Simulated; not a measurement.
# ¹⁷O NMR of the central transition in CO2

Cell: a computed structure from the Materials Project (it need not be an observed phase).

```cif
data_CO2
_symmetry_space_group_name_H-M 'P4_12_12'
_symmetry_Int_Tables_number 92
_cell_length_a 5.0693
_cell_length_b 5.0693
_cell_length_c 7.2320
_cell_angle_alpha 90.000
_cell_angle_beta 90.000
_cell_angle_gamma 90.000
loop_
_atom_site_label
_atom_site_type_symbol
_atom_site_symmetry_multiplicity
_atom_site_Wyckoff_symbol
_atom_site_fract_x
_atom_site_fract_y
_atom_site_fract_z
C C 4 a 0.9888 0.0112 0.7500
O O 8 b 0.6750 0.3476 0.4927
```

One atom of each set is listed.

The numbers come from a DFT calculation (PBE, plane waves and PAW (field gradients read without the response of the frozen cores, which leaves them typically 4 to 6 % off), scalar-relativistic, 420 eV cutoff, Γ-centred 5×5×4 k-points, Fermi–Dirac smearing 0.02 eV).

¹⁷O has I = 5/2 and Q = -25.58 mb (Pyykkö 2018); at 9.4 T its Larmor frequency is ν₀ = 54.3 MHz. Only the quadrupole interaction is simulated: positions count from each site's isotropic chemical shift, and J coupling is left out, as are shift anisotropy and dipolar coupling, which fast spinning averages.

Task: Simulate the second-order pattern (fast magic-angle spinning, Gaussian broadening 0.1 kHz) of site O (1 C at 1.17 Å).

Result: The calculation gives C_Q = -4.84 MHz and η = 0.08, so ν_Q = 0.726 MHz and the centre of gravity lies at -47.8 ppm (-2.60 kHz).

| offset (kHz) | height |
| --- | --- |
| -6.756 | 0 |
| -6.553 | 1 |
| -6.349 | 5 |
| -6.145 | 5 |
| -5.941 | 5 |
| -5.737 | 6 |
| -5.533 | 6 |
| -5.330 | 6 |
| -5.126 | 6 |
| -4.922 | 6 |
| -4.718 | 6 |
| -4.514 | 6 |
| -4.310 | 9 |
| -4.106 | 53 |
| -3.903 | 81 |
| -3.699 | 54 |
| -3.495 | 45 |
| -3.291 | 40 |
| -3.087 | 38 |
| -2.883 | 37 |
| -2.680 | 37 |
| -2.476 | 37 |
| -2.272 | 38 |
| -2.068 | 40 |
| -1.864 | 42 |
| -1.660 | 46 |
| -1.457 | 54 |
| -1.253 | 70 |
| -1.049 | 100 |
| -0.845 | 56 |
| -0.641 | 1 |
| -0.437 | 0 |

At O V_zz points along its bond to C (within 1°).

The largest force is 0.6 eV/Å, so the atoms aren't at the calculated equilibrium and relaxing them would move these values.

The run took 8.5 s of wall time (8.3 s of CPU time) and 0.45 GiB at its peak, on 1 thread of AMD EPYC 9R14 (Zen 4) (x86_64; 16 cores open to the job, memory cap 3.0 GiB, no GPU), a shared host with a load of 0.2 a core.
